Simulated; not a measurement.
HfTeSe in space group P3m1 (No. 156; Hf on 1a, Te on 1c, Se on 1b) under volume change, the unnamed program at the r²SCAN+D4 level (PAW), shape and atoms relaxed at each volume.

| V (Å³/atom) | E − E(relaxed) (meV/atom) | P (GPa) | gap on the k-mesh (eV) |
|---|---|---|---|
| 26.091 | 22.6 | 3.28 | 0.00 |
| 26.951 | (withheld) | (withheld) | (withheld) |
| 27.811 | 2.0 | 0.78 | 0.04 |
| 28.671 | 0.0 | 0.00 | 0.12 |
| 29.531 | 1.5 | -0.52 | 0.18 |
| 30.391 | (withheld) | (withheld) | (withheld) |
| 31.252 | 10.2 | -1.00 | 0.26 |

Question: Fill in the missing entries.

Answer: 
- 30.391, E − E(relaxed) (meV/atom): 5.3
- 30.391, P (GPa): -0.81
- 30.391, gap on the k-mesh (eV): 0.23
- 26.951, E − E(relaxed) (meV/atom): 8.9
- 26.951, P (GPa): 1.87
- 26.951, gap on the k-mesh (eV): 0.00

Question: What does a third-order Birch–Murnaghan fit give for V₀, B₀ and B′?

Answer: V₀ = 28.69 Å³/atom, B₀ = 20.6 GPa, B′ = 11.9.

The first step of the workflow began from a Materials Project structure, measured or hypothetical; the Crystallography Open Database copy checked does not list it. Its standing as an ambient phase is unchecked. The cell was relaxed with r²SCAN+D4 under the symmetry of its start; its stability against distortions is not shown here. No spin polarisation was allowed. Scalar-relativistic: spin–orbit coupling is off unless named, which matters more the heavier the elements.

Potentials: the later of the program's two PAW sets.
